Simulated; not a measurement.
Calculated with an electronic-structure code: GaCo, single run

Run with:

```bash
dft run input.yaml --threads 1 --pin off --max-ram 2560MiB --backend cpu --events-out ev --progress --plain --runs-dir out
```

The input file (plane waves):

```yaml
crystal:
  lattice:
    - [2.915404, 0.0, 0.0]
    - [0.0, 2.915404, 0.0]
    - [0.0, 0.0, 2.915404]
  atoms:
    - { symbol: Ga, position: [0.0, 0.0, 0.0] }
    - { symbol: Co, position: [0.5, 0.5, 0.5] }
  symmetry: { tolerance: 0.0003 }
kpoints:
  mp_grid: { grid: [6, 6, 6], shift: [0, 0, 0] }
magnetization:
  spin_polarized: false
scf:
  occupations: { method: fixed }
  max_iter: 75
hamiltonian:
  pseudopotentials: { kind: paw }
  xc: r2scan
basis:
  ecutwfc: 500
output:
  forces: true
  stress: true
  eigenvalues: true
```

Origin of the cell: a known structure type with other elements, at an estimated volume, so it need not be a known compound.

Output (shortened):

```
Pseudopotentials: kind: paw
Pseudopotential: Ga, paw, valence charge 13, recommended cutoff 500 eV (meta_gga), Ga.paw
Pseudopotential: Co, paw, valence charge 17, recommended cutoff 500 eV (meta_gga), Co.paw
Functional definition: r2SCAN
  exchange = r2scan_x(k0 = k0, k1 = k1, a1 = a1)
  correlation = r2scan_c
Crystal: 2 atoms, lattice volume = 24.780 Å³
Basis set: ecut = 500 eV, 619 PW (Γ), exchange–correlation on 96×96×96 points (64 copies of the dense FFT grid, shifted against one another)
Bands: 19, of which v1, the nominal top of the filled ones, is band 15 counted from 1 (14 counted from 0)
Symmetry: 48 space group operations
Space group: Pm-3m (ITA 221), of the structure as read, at distance tolerance 8.7e-4 Å
[… 7 lines left out …]
Initial density: superposition of atomic densities (neutral atoms: chi_scale 0, normalization atom), corrected by the library's trained network
Functional: x = r2scan, c = r2scan; τ floored in thin density (d = 2e-4 eV/Å³)
SCF iter   1: F=—  HF=-8921.877348 eV  Δρ=1.74e-2  dr2=3.25e-2  dr2_τ=4.90e-2  defer=31
SCF iter   2: F=—  HF=-8921.962512 eV  Δρ=3.64e-2  dr2=2.16e-1  dr2_τ=1.67e-3  defer=34
SCF iter   3: F=—  HF=-8921.941944 eV  Δρ=1.56e-2  dr2=3.97e-2  dr2_τ=3.11e-4  defer=34
SCF iter   4: F=—  HF=-8921.938626 eV  Δρ=4.06e-3  dr2=1.92e-3  dr2_τ=1.53e-4  defer=34
[… 67 lines left out …]
SCF iter  72: F=—  HF=-8921.938890 eV  Δρ=2.98e-3  dr2=1.32e-3  dr2_τ=4.97e-6
SCF iter  73: F=—  HF=-8921.938890 eV  Δρ=3.00e-3  dr2=1.34e-3  dr2_τ=5.16e-6
SCF iter  74: F=—  HF=-8921.938891 eV  Δρ=5.70e-4  dr2=5.34e-5  dr2_τ=2.10e-7
SCF iter  75: F=—  HF=-8921.938890 eV  Δρ=4.99e-4  dr2=3.76e-5  dr2_τ=1.26e-7
Error: did not converge after 75 iterations: dr2 = 3.76e-5 (threshold 1.00e-7), under the density mixer `msr1`, which `scf.mixing.algorithm: auto` chose by the deck's other keys (type `scf.mixing.algorithm: msr1` to keep it); […]
```

Problem. What is wrong with this input?

Solution. It holds fixed occupations whatever the gap: `scf.occupations` typed as { method: fixed }. The run did not converge.

Time: 5.6 s on 1 thread of AMD EPYC 7R43 64-Core Processor (Zen 3), on a shared host, peak memory 0.35 GiB, from the program's own first density.
